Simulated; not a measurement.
AlH₆IO₄ — quadrupolar parameters

The cell is a Materials Project structure (computed, not necessarily an observed phase), atoms as given.

```cif
data_AlH6IO4
_symmetry_space_group_name_H-M 'C2/c'
_symmetry_Int_Tables_number 15
_cell_length_a 9.6145
_cell_length_b 14.0548
_cell_length_c 5.2701
_cell_angle_alpha 90.000
_cell_angle_beta 123.241
_cell_angle_gamma 90.000
loop_
_atom_site_label
_atom_site_type_symbol
_atom_site_symmetry_multiplicity
_atom_site_Wyckoff_symbol
_atom_site_fract_x
_atom_site_fract_y
_atom_site_fract_z
Al Al 4 e 0.5000 0.5469 0.7500
H3 H 8 f 0.2259 0.9285 0.8181
H7 H 8 f 0.7568 0.1389 0.7216
H11 H 8 f 0.4061 0.7115 0.8515
I I 4 e 0.5000 0.8419 0.2500
O17 O 8 f 0.1260 0.9641 0.6713
O21 O 8 f 0.3571 0.6546 0.7208
```

One atom of each set is listed; the run and its k-mesh use a cell of 24 atoms with edges of 8.51, 8.51, 5.27 Å.

Level of theory: DFT, r2SCAN, plane waves and PAW, scalar-relativistic, 500 eV cutoff, Γ-centred 4×4×6 k-points, Fermi–Dirac smearing 0.02 eV.

C_Q = eQV_zz/h, which is 24.18 MHz for Q = 1 b and V_zz = 10²¹ V/m²; η = (V_xx − V_yy)/V_zz.

²⁷Al: I = 5/2, Q = 146.6 mb; H-2: I = 1, Q = 2.858 mb; I-127: I = 5/2, Q = -688.2 mb; ¹⁷O: I = 5/2, Q = -25.58 mb. Q values from Pyykkö, Mol. Phys. 116, 1328 (2018).

Question: What field gradients does the calculation give at each kind of site?

Answer: 

```
site  atoms                                  first shell  V_zz (10²¹ V/m²)     η  C_Q (MHz)
  Al      2                           6 O at 1.86–1.99 Å             -1.74  0.59      -6.17
  H3      4                                1 O at 0.98 Å              3.83  0.07      0.264
  H7      4                                1 O at 0.99 Å              3.31  0.14      0.229
 H11      4                                1 O at 0.99 Å              3.30  0.15      0.228
   I      2  6 H at 2.55–2.65 Å; also 6 O at 3.52–3.63 Å              5.94  0.91      -98.8
 O17      4           1 H at 0.98 Å, 2 Al at 1.86–1.88 Å             12.46  0.63      -7.70
 O21      4                2 H at 0.99 Å, 1 Al at 1.99 Å            -15.42  0.60       9.54
```

At H3, H7 and H11 V_zz points along its bond to O (within 2°) in each case. At O17 V_zz points along its shortest bond, to H (within 2°).

The largest force is 0.7 eV/Å, so the atoms aren't at the calculated equilibrium and relaxing them would move these values. Without spin–orbit coupling the gradients at and beside I can be off by some per cent, at some sites by more. With these PAW files V_zz is typically within 2 to 3 % of all-electron values, but misses above 10 % occur on Al, I. The lattice is static: at room temperature water may turn and average the couplings of its hydrogen.

Cost: the run behind this (24 atoms in its input) took 4.4 min (wall time) on one thread of Arm Neoverse N1. Launch command: `dft run input.yaml --threads 1 --pin off --max-ram 2560MiB --backend cpu --events-out ev --progress --plain --runs-dir out`. The host was shared with other jobs. The program was a development build.
